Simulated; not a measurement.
## Property card for two-dimensional CuCl2

CuCl2:
```yaml
crystal:
  lattice:
    - [6.35233, 0.00000, 0.00000]
    - [0.00000, 6.35233, 0.00000]
    - [0.00000, 0.00000, 26.00000]
  atoms:
    - { symbol: Cu, position: [0.00000, 0.00000, 0.50000] }
    - { symbol: Cu, position: [0.50000, 0.50000, 0.50000] }
    - { symbol: Cl, position: [0.25000, 0.75000, 0.50000] }
    - { symbol: Cl, position: [0.75000, 0.25000, 0.50000] }
    - { symbol: Cl, position: [0.25000, 0.25000, 0.50000] }
    - { symbol: Cl, position: [0.75000, 0.75000, 0.50000] }
```
The run is spin-polarised; directions of the spins, atom by atom: 1 -1 0 0 0 0.
The layer is periodic in x and y and isolated along z.

Method: DFT-r²SCAN+D4 with PAW potentials. Lattice and atoms are relaxed at this level; other levels are named.

Structure:

| Property | Value |
|---|---|
| In-plane lattice | a = 6.352 Å |
| Distance between the outermost nuclei | 0.00 Å |

Electronic structure:

| Quantity | Value |
|---|---|
| Electronic character | metallic |
| Work function | 6.88 eV |

Magnetism:

| Quantity | Value |
|---|---|
| Magnetic order | antiferromagnetic |
| Net moment | 0.00 μB per atom |

Charges:

| Property | Result |
|---|---|
| Bader charges | Cu +0.97, Cl -0.48 e |

Space group P4/mmm (flat square MX2-type). The layer was typed in or built on a layer type; whether it exists free-standing was not checked. It is flat by the symmetry kept. The r²SCAN+D4 relaxation kept the symmetry of its start, as lowered by the spin order; its stability against distortions is not shown here. The final state is antiferromagnetic, with small opposite moments of about 0.25 μB on the two Cu atoms. A run started ferromagnetic also ended in this order, which is not a proven ground state. Other orbital occupations within this spin state were not tried. No Hubbard U is applied. The compound may be a true metal, but semilocal functionals without U, or a wrong spin order, can also close a gap.

Potentials: the later of the program's two PAW sets.
